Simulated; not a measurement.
CaO:
```
CELL_PARAMETERS angstrom
      0.00000     2.58965     2.58965
      2.58965     0.00000     2.58965
      2.58965     2.58965     0.00000
ATOMIC_POSITIONS crystal
  Ca 0.00000 0.00000 0.00000
  O  0.25000 0.25000 0.25000
```

Relaxed with PBEsol. Special points in fractions of this cell's reciprocal vectors: Γ (0.000, 0.000, 0.000); X (0.500, 0.000, 0.500); U (0.625, 0.250, 0.625); K (0.375, 0.375, 0.750); L (0.500, 0.500, 0.500); W (0.500, 0.250, 0.750).

Task: List the band energies nearest the valence-band maximum at these points for the unnamed program at the PBEsol level (PAW).

Result: In eV from the valence-band maximum; about four levels below and three above (degenerate sets whole), none deeper than 8.9 eV; points with the same levels are listed once.

```csv
k,below,above
Γ,-0.67 -0.67 -0.67,3.27 8.06 8.06
X,-1.50 0.00 0.00,4.88 6.64 9.15
U,-1.12 -0.29 -0.11,4.96 6.75 8.27
L,-1.03 -0.39 -0.39,6.13 7.95 7.95
W,-0.89 -0.59 0.00,4.91 6.44 8.65
```

Space group F-43m (zinc blende). The start of the workflow was typed in or built on a structure type; neither database checked (COD, Materials Project) lists it. It is not the phase usual at ambient conditions (space group No. 225). Symmetry was held in the PBEsol relaxation; phonons on a q-mesh show no instability.

Potentials: the earlier of the program's two PAW sets. The files were generated under PBE; for other functionals the program regenerates the frozen cores, and for LDA and PBEsol the local potential too.
